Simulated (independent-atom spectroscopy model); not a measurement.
## X-ray reflectivity of PbS / Si

Calculated: specular X-ray reflectivity by Parratt recursion with Névot-Croce roughness and Henke factors; no beam divergence or background; θ is the grazing angle of incidence, not 2θ. Photon energy 10000 eV; layers from the top.

```
layer  density (g/cm³)  thickness (nm)  roughness of its top (nm)
  PbS             6.56            3.41                       0.74
   Si             2.33       substrate                          1
```

| θ (°) | log₁₀ R |
| --- | --- |
| 0.1 | -0.03 |
| 0.15 | -0.05 |
| 0.2 | -0.52 |
| 0.25 | -0.89 |
| 0.3 | -1.16 |
| 0.35 | -1.39 |
| 0.4 | -1.60 |
| 0.45 | -1.81 |
| 0.5 | -2.02 |
| 0.55 | -2.23 |
| 0.6 | -2.45 |
| 0.65 | -2.68 |
| 0.7 | -2.91 |
| 0.75 | -3.16 |
| 0.8 | -3.42 |
| 0.85 | -3.68 |
| 0.9 | -3.94 |
| 0.95 | -4.20 |
| 1 | -4.43 |
| 1.05 | -4.62 |
| 1.1 | -4.77 |
| 1.15 | -4.88 |
| 1.2 | -4.99 |
| 1.25 | -5.09 |
| 1.3 | -5.20 |
| 1.35 | -5.33 |
| 1.4 | -5.46 |
| 1.45 | -5.61 |
| 1.5 | -5.77 |
| 1.55 | -5.94 |
| 1.6 | -6.12 |
| 1.65 | -6.30 |
| 1.7 | -6.50 |
| 1.75 | -6.69 |
| 1.8 | -6.89 |
| 1.85 | -7.09 |
| 1.9 | -7.29 |
| 1.95 | -7.49 |
| 2 | -7.68 |
| 2.05 | -7.88 |

The reflectivity stays below one half from 0.2° on. Away from its ends the grid shows no minima deeper than 0.02 in log₁₀ R, and log₁₀ R is -7.9 at 2.05°.
